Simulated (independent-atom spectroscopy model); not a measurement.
Calculated core-loss signals from Born partial cross sections, each subshell integrated from its own tabulated edge; fine structure, white lines and giant resonances are missing. Listed are K, p, d and f edges from 35 to 3200 eV; where a pair is split by more than 0.35 of the window only the lower edge is given, and overlap of windows is ignored. Conditions: 80 keV beam, collection semi-angle 50 mrad, window 100 eV.

Q: Every element of the compound shows at least one peak. Which elements are present, and in what ratio?

| edge (eV) | relative intensity |
| --- | --- |
| 53 | 100.0 |
| 532 | 4.1 |
| 707 | 6.6 |

In this model the signal per atom, relative to the largest, is 1.00 for the peak at 53, 0.0373 for the peak at 532.

A: Fe₁₀O₁₁. Assignments: 53 Fe M2,3, 532 O K, 707 Fe L2,3. Intensity over signal per atom gives Fe 100.0/1.00 ≈ 100, O 4.1/0.0373 ≈ 110, in the ratio 10 : 11.
